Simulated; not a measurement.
# Polymorphs of PbSe

4 relaxations of PbSe ended in 3 distinct structures. Method: PBE-D3(BJ) (plane waves to 420 eV, PAW, scalar-relativistic).

| # | space group | Pearson | type | E − E(lowest) (eV/atom) | V (Å³/atom) | gap (eV, no SOC) | coordination | runs ending here |
|---|---|---|---|---|---|---|---|---|
| 1 | Fm-3m | cF8 | rock salt type | 0.000 | 28.85 | 0.31 | Pb 6 (octahedral), Se 6 (octahedral) | 1 |
| 2 | P-6m2 | hP2 | – | 0.12 | 29.06 | 0.00 | – | 2 |
| 3 | P4mm | tP2 | – | 0.19 | 26.97 | 0.00 | – | 1 |

Coordination numbers (neighbours up to the widest gap in distance over summed covalent radii, below 1.35; n+m marks a second, longer set; metal–metal contacts left out). Fm-3m, cF8, rock salt type is the lowest among the structures calculated here.

```cif
data_Pb4Se4
_chemical_formula_sum 'Pb4 Se4'
_space_group_name_H-M_alt 'Fm-3m'
_space_group_IT_number 225
_space_group_name_Hall '-F 4 2 3'
_cell_length_a 6.13389
_cell_length_b 6.13389
_cell_length_c 6.13389
_cell_angle_alpha 90.000
_cell_angle_beta 90.000
_cell_angle_gamma 90.000
loop_
_atom_site_label
_atom_site_type_symbol
_atom_site_symmetry_multiplicity
_atom_site_Wyckoff_symbol
_atom_site_fract_x
_atom_site_fract_y
_atom_site_fract_z
_atom_site_occupancy
Pb1 Pb 4 a 0.00000 0.00000 0.00000 1
Se1 Se 4 b 0.50000 0.50000 0.50000 1
```
(The calculation used a cell of 2 atoms; values per cell refer to that cell.)

Each run could gain symmetry but not lose that of its start, so entries can be saddle points. From databases, or of a type measured for this composition: Fm-3m, cF8, rock salt type; the others are generated cells (placed on structure types, drawn at random, substituted or restacked) that were not matched to a known phase here. Static energies at zero pressure. No spin polarisation in the result. Spin-orbit coupling is missing; with elements this heavy it can move band edges by tenths of an eV or more.
